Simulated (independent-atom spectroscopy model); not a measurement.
## Electron backscattering and penetration of YbNi₂B₂C

Material: YbNi₂B₂C, density 8.356 g/cm³ (from a DFT-relaxed cell). Simulated by single-scattering Monte Carlo in a thick homogeneous target (6000 tracks per energy, so values carry statistical noise): Dirac partial-wave elastic cross sections of free atoms and continuous slowing down by the Joy-Luo formula, without straggling or secondary electrons. Tracks are followed down to 3 % of the beam energy or 100 eV, whichever is larger.

Beam tilt 70° from the normal.

```tsv
beam (keV)	backscatter coefficient	mean exit energy / beam energy	depth holding 99 % of tracks (nm)	median deposition depth (nm)	radius holding 90 % of exits (nm)
15	0.63	0.82	590	150	360
20	0.61	0.83	1000	240	560
25	0.64	0.83	1400	340	820
```

Run: 0.97 s of CPU time on 1 thread of Intel(R) Xeon(R) Processor @ 2.60GHz (shared host), peak memory 0.87 GiB.
